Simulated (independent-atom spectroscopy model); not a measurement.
**DyGa₂: electron backscattering and penetration**

Material: DyGa₂, density 8.076 g/cm³ (from a cell in the Crystallography Open Database). Monte Carlo simulation with 6000 electron tracks, free-atom Dirac elastic cross sections and the Joy-Luo stopping power; no straggling, secondaries or channelling.

Input settings:

```yaml
task: "sem"
elements: ["Dy", "Ga"]
counts: [1, 2]
density: 8.076   # g/cm^3
beam_energy: [7, 25, 30]   # keV
tilt: 30   # deg
```

Beam tilt 30° from the normal.

```csv
beam (keV),backscatter coefficient,mean exit energy / beam energy,depth holding 99 % of tracks (nm),median deposition depth (nm),radius holding 90 % of exits (nm)
7,0.42,0.73,230,63,120
25,0.43,0.76,1700,480,940
30,0.42,0.76,2200,650,1300
```

Run: 1.4 s of CPU time on 1 thread of Intel(R) Xeon(R) Processor @ 2.60GHz (shared host), peak memory 0.87 GiB.
